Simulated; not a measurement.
ZnSnN2:
```xyz
4
Lattice="1.5822 0.9135 5.1354 -1.5822 0.9135 5.1354 0.0000 -1.8270 5.1354" Properties=species:S:1:pos:R:3 pbc="T T T"
Zn     0.0000     0.0000     0.0000
Sn     0.0000     0.0000     7.7032
N      0.0000     0.0000    11.5972
N      0.0000     0.0000     3.8091
```

DFT-PBEsol with PAW potentials gives a gap of 0.68 eV without spin–orbit coupling, maximum off the standard path, at k = (-0.010, 0.193, -0.203), minimum at F.

Question: What happens when spin–orbit coupling is switched on?

Answer: The gap stays essentially unchanged, to 0.68 eV; maximum off the standard path, at k = (-0.010, 0.193, -0.203), minimum at F.

Question: Give the electron effective mass with spin–orbit coupling.

Answer: 0.23, 0.25, 0.62 mₑ (principal values).

Question: Give the hole effective mass with spin–orbit coupling.

Answer: 0.28, 0.83, 18 mₑ (principal values).

Space group R-3m. The start of the workflow was typed in or built on a structure type; neither database checked (COD, Materials Project) lists it. Whether it is the stable phase at ambient conditions was not checked. The PBEsol relaxation kept the symmetry of its start. At this level the phase is mechanically unstable. Its formation energy is positive at this level, so the cell may be metastable or incomplete.

Potentials: the earlier of the program's two PAW sets. The files were generated under PBE; for other functionals the program regenerates the frozen cores, and for LDA and PBEsol the local potential too.
